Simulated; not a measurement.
Monolayer V₂OS₂ (V2Se2O-type, P4/mmm in the vacuum cell, 5 atoms) under equal strain ε along x and y, atoms relaxed, PBE (plane waves, PAW). Strained cells keep size and symmetry, so buckling is not allowed; words on stability below refer to the unstrained layer.

```tsv
ε (%)	tension xx (N/m)
-4	-9.04
-2	-4.07
0	0.00
2	?
4	5.84
```

Fit the shown tensions and predict the withheld one.

A parabola gives σ = 0.02 + 185.8ε + (-1011)ε² N/m, whose slope estimates C11 + C12. At ε = 0.02 that is 3.33 N/m. The run itself gave 3.27 N/m.

The layer was typed in or built on a layer type; whether it exists free-standing was not checked. Symmetry was held in the PBE relaxation, as lowered by the spin order; its stability against distortions is not shown here. Spin order of the final state: antiferromagnetic, chosen from 5 collinear starts compared on coarse meshes (ties went to the first, and starts can fall back to one state), not a proven ground state. No Hubbard U is applied.

Potentials: the later of the program's two PAW sets.
